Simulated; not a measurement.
NaCuO₂ (space group C2/m)

```yaml
crystal:
  lattice:
    - [3.19414, -1.36463, 0.00000]
    - [3.19414, 1.36463, 0.00000]
    - [-3.10738, 0.00000, 5.22237]
  atoms:
    - { symbol: Na, position: [0.00000, 0.00000, 0.50000] }
    - { symbol: Cu, position: [0.00000, 0.00000, 0.00000] }
    - { symbol: O, position: [0.56812, 0.56812, 0.22702] }
    - { symbol: O, position: [0.43188, 0.43188, 0.77298] }
```

Equation-of-state scan: isotropic scaling of the cell above, V₀ being its volume. The atoms relax within the cell's symmetry.

All values below come from r2SCAN (plane waves to 500 eV, PAW, scalar-relativistic). k mesh 13×13×7 (Γ-centred), Fermi-Dirac smearing 0.05 eV. E stands for the smeared free energy. With the shape held, the modulus is that of even scaling; a crystal free to change shape is softer. NaCuO2 is run without spin polarisation and with no Hubbard U. NaCuO2 was relaxed with its symmetry unable to fall. The zero of ΔE is the relaxed starting cell.

```json
[
 {"V (Å³/atom)": "9.561", "ΔE (meV/atom)": "117.6"},
 {"V (Å³/atom)": "10.016", "ΔE (meV/atom)": "60.5"},
 {"V (Å³/atom)": "10.471", "ΔE (meV/atom)": "24.7"},
 {"V (Å³/atom)": "10.926", "ΔE (meV/atom)": "5.7"},
 {"V (Å³/atom)": "11.382", "ΔE (meV/atom)": "0.0"},
 {"V (Å³/atom)": "11.837", "ΔE (meV/atom)": "4.9"},
 {"V (Å³/atom)": "12.292", "ΔE (meV/atom)": "18.2"},
 {"V (Å³/atom)": "12.747", "ΔE (meV/atom)": "38.2"},
 {"V (Å³/atom)": "13.203", "ΔE (meV/atom)": "63.6"}
]
```

Task: What is the fitted pressure derivative B₀′?

Result: 4.7.

Task: What bulk modulus at fixed cell shape B₀ follows from a third-order Birch-Murnaghan fit?

Result: 92.7 GPa. Check by three points about V = 11.382 Å³/atom, step 0.455: d²E/dV² ≈ (5.7 − 2·0.0 + 4.9) meV / 0.455² = 0.0511 eV/Å⁶, and V·d²E/dV² × 160.2 = 93.3 GPa.

(Under strain, the slope of the energy per volume gives the stress and its curvature an elastic modulus.)
